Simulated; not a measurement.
# TaAs structure problem

TaAs: cubic, a = 3.1790 Å, b = 3.1790 Å, c = 3.1790 Å, α = 90.00°, β = 90.00°, γ = 90.00°.

Problem. Give the spacings of the planes (3 -1 -1) and (211) and the angle between them.

Solution. d(3 -1 -1) = 0.958 Å, d(211) = 1.298 Å, angle between normals 60.5°; both lie in the zone [0 -1 1].

Problem. Give the spacings of the planes (001) and (230) and the angle between them.

Solution. d(001) = 3.179 Å, d(230) = 0.882 Å, angle between normals 90.0°; both lie in the zone [-3 2 0].

Problem. Give the spacings of the planes (203) and (231) and the angle between them.

Solution. d(203) = 0.882 Å, d(231) = 0.850 Å, angle between normals 58.7°; both lie in the zone [-9 4 6].

Relaxed structure: PBEsol, not spin-polarised, no dispersion term. The cell is a decorated prototype, which may or may not be a known phase. (spglib and pymatgen; tolerance 0.01 Å.)
